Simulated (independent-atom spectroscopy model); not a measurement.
X-ray reflectivity of B₄C / Fe / SiO₂

Calculated: specular X-ray reflectivity by Parratt recursion with Névot-Croce roughness and Henke factors; no beam divergence or background; θ is the grazing angle of incidence, not 2θ. Photon energy 6930.3 eV; layers from the top.

```
layer  density (g/cm³)  thickness (nm)  roughness of its top (nm)
  B₄C             2.29            46.4                        0.5
   Fe             6.88            2.69                        0.9
 SiO₂              2.2       substrate                       0.36
```

(θ (°), log₁₀ R): (0.070, 0.00), (0.090, 0.00), (0.110, 0.00), (0.130, 0.00), (0.150, 0.00), (0.170, 0.00), (0.190, 0.00), (0.210, 0.00), (0.230, 0.00), (0.250, -0.01), (0.270, -0.50), (0.290, -0.33), (0.310, -1.20), (0.330, -0.87), (0.350, -0.69), (0.370, -1.02), (0.390, -1.78), (0.410, -1.20), (0.430, -1.04), (0.450, -1.26), (0.470, -1.85), (0.490, -1.72), (0.510, -1.38), (0.530, -1.39), (0.550, -1.72), (0.570, -2.17), (0.590, -1.86), (0.610, -1.63), (0.630, -1.70), (0.650, -2.03), (0.670, -2.38), (0.690, -2.08), (0.710, -1.89), (0.730, -1.95), (0.750, -2.27), (0.770, -2.60), (0.790, -2.33), (0.810, -2.13), (0.830, -2.18), (0.850, -2.48), (0.870, -2.82), (0.890, -2.60), (0.910, -2.38), (0.930, -2.40), (0.950, -2.66), (0.970, -3.05), (0.990, -2.90), (1.010, -2.64), (1.030, -2.62), (1.050, -2.85)

The reflectivity stays below one half from 0.27° on. Away from its ends the grid shows 9 minima deeper than 0.02 in log₁₀ R, and log₁₀ R is -2.8 at 1.05°.
